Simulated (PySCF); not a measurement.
CH3Be+ (SMILES [Be+][CH3]): values from several kinds of calculation

```json
[
 {"quantity": "highest occupied level", "value": "-18.32 eV", "level": "HF/def2-TZVPD, PySCF", "conditions": "[1]"},
 {"quantity": "highest occupied level", "value": "-16.56 eV", "level": "M06-2X/def2-TZVPD, PySCF", "conditions": "[2]"},
 {"quantity": "highest occupied level", "value": "-14.19 eV", "level": "PBE/def2-TZVPD, PySCF", "conditions": "[1]"},
 {"quantity": "highest occupied level", "value": "-15.40 eV", "level": "PBE0/def2-TZVPD, PySCF", "conditions": "[1]"},
 {"quantity": "highest occupied level", "value": "-14.29 eV", "level": "r2SCAN/def2-TZVPD, PySCF", "conditions": "[2]"},
 {"quantity": "mean static polarisability", "value": "23.9 bohr³", "level": "HF/def2-TZVPD, PySCF", "conditions": "[1]"},
 {"quantity": "mean static polarisability", "value": "25.9 bohr³", "level": "M06-2X/def2-TZVPD, PySCF", "conditions": "[2]"},
 {"quantity": "mean static polarisability", "value": "27.7 bohr³", "level": "PBE/def2-TZVPD, PySCF", "conditions": "[1]"},
 {"quantity": "mean static polarisability", "value": "26.2 bohr³", "level": "PBE0/def2-TZVPD, PySCF", "conditions": "[1]"},
 {"quantity": "mean static polarisability", "value": "27.4 bohr³", "level": "r2SCAN/def2-TZVPD, PySCF", "conditions": "[2]"},
 {"quantity": "orbital gap", "value": "11.17 eV", "level": "HF/def2-TZVPD, PySCF", "conditions": "[1]"},
 {"quantity": "orbital gap", "value": "7.28 eV", "level": "M06-2X/def2-TZVPD, PySCF", "conditions": "[2]"},
 {"quantity": "orbital gap", "value": "3.46 eV", "level": "PBE/def2-TZVPD, PySCF", "conditions": "[1]"},
 {"quantity": "orbital gap", "value": "5.55 eV", "level": "PBE0/def2-TZVPD, PySCF", "conditions": "[1]"},
 {"quantity": "orbital gap", "value": "4.41 eV", "level": "r2SCAN/def2-TZVPD, PySCF", "conditions": "[2]"}
]
```

[1] gas phase, geometry B3LYP-D3(BJ)/def2-TZVPD. [2] gas phase, geometry PBE-D3(BJ)/def2-TZVPD.

Read each number with its level of theory.
